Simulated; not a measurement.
Relaxed-ion elastic tensor of Zr (bcc (W type), Im-3m) in GPa (Voigt order), DFT-LDA with PAW potentials; density 7.18 g/cm³, 21.10 Å³ per atom.

|  | 1 | 2 | 3 | 4 | 5 | 6 |
|---|---|---|---|---|---|---|
| 1 | 97.2 | 99.0 | 99.0 | 0.0 | 0.0 | 0.0 |
| 2 | 99.0 | 97.2 | 99.0 | 0.0 | 0.0 | 0.0 |
| 3 | 99.0 | 99.0 | 97.2 | 0.0 | 0.0 | 0.0 |
| 4 | 0.0 | 0.0 | 0.0 | 28.4 | 0.0 | 0.0 |
| 5 | 0.0 | 0.0 | 0.0 | 0.0 | 28.4 | 0.0 |
| 6 | 0.0 | 0.0 | 0.0 | 0.0 | 0.0 | 28.4 |

### Question
Is the crystal mechanically stable?

### Answer
On the edge, within the error: the smallest eigenvalue of C is -1.8 GPa.

This is a known high-temperature phase of the composition, computed here at zero pressure and temperature. The cell was relaxed with LDA under the symmetry of its start; its stability against distortions is not shown here. No spin polarisation was allowed. As this level gives no gap, shear constants depend on the k-mesh and smearing (Fermi–Dirac, 0.1 eV here).

Potentials: the later of the program's two PAW sets.
